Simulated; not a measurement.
Monolayer BrGe (capped honeycomb (chair)-type, P-3m1 in the vacuum cell, 4 atoms) under equal strain ε along x and y, atoms relaxed, r²SCAN+D4 (plane waves, PAW). Strained cells keep their 4 atoms and symmetry, so the Ge layer's own buckling relaxes but rippling over longer distances is not allowed; words on stability below refer to the unstrained layer.

```tsv
ε (%)	tension xx (N/m)
-4	?
-2	-1.35
0	0.00
2	1.05
4	1.71
```

Question: Fit the shown tensions and predict the withheld one.

Answer: A parabola gives σ = 0.01 + 59.8ε + (-431)ε² N/m, whose slope estimates C11 + C12. At ε = -0.04 that is -3.07 N/m. The run itself gave -3.05 N/m.

The layer was typed in or built on a layer type; whether it exists free-standing was not checked. The r²SCAN+D4 relaxation kept the symmetry of its start; its stability against distortions is not shown here.

Potentials: the later of the program's two PAW sets.
